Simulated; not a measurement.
## Is this CuHg₃ stable against decomposition?

Theory: DFT PBE, scalar-relativistic, plane waves, PAW. All cells share a 420 eV cutoff and Γ-centred k meshes spaced at most about 0.3 Å⁻¹ (about 0.25 or finer for metals, 2π included). No spin polarisation.

Energies over the elements count from the elements' standard structures at the same level, with no fitted energy shifts. The references include crystalline Hg.

Temperature and zero-point effects are left out. These runs have no spin–orbit coupling, which can matter for Hg.

The competitors are the elements and 1 reference phase of this chemical system (from databases or known types: Cu3Hg), relaxed at the same level; some compounds that the Crystallography Open Database lists (Cu7Hg6) aren't among them, so the margin is a lower bound.

The candidate was reached from: PtRh3 type (Pm-3m).

```
CELL_PARAMETERS angstrom
4.36766 0.00000 0.00000
0.00000 4.36766 0.00000
0.00000 0.00000 4.36766
ATOMIC_POSITIONS crystal
Cu 0.50000 0.50000 0.50000
Hg 0.50000 0.00000 0.00000
Hg 0.00000 0.50000 0.00000
Hg 0.00000 0.00000 0.50000
```

Q: Where does it stand against these competitors?

A: Not stable. Its formation energy is 0.253 eV/atom. The lowest competing mixture at this composition is this:

| phase | space group | source | share of atoms | ΔE_f (eV/atom) |
| --- | --- | --- | --- | --- |
| Cu | - | element | 0.2500 | -0.0001 |
| Hg | - | element | 0.7500 | -0.0188 |

The lowest database cells of Cu (-0.0001) and Hg (-0.0188) lie slightly below the reference, hence the non-zero entries.

The mixture lies at -0.014 eV/atom, and the candidate lies at least 0.27 eV/atom above it. The candidate matches no cell in the subsets of the Crystallography Open Database and the Materials Project at hand. A phase this far over the hull is unlikely to be made. It has the Cu3Au (L1_2) type.
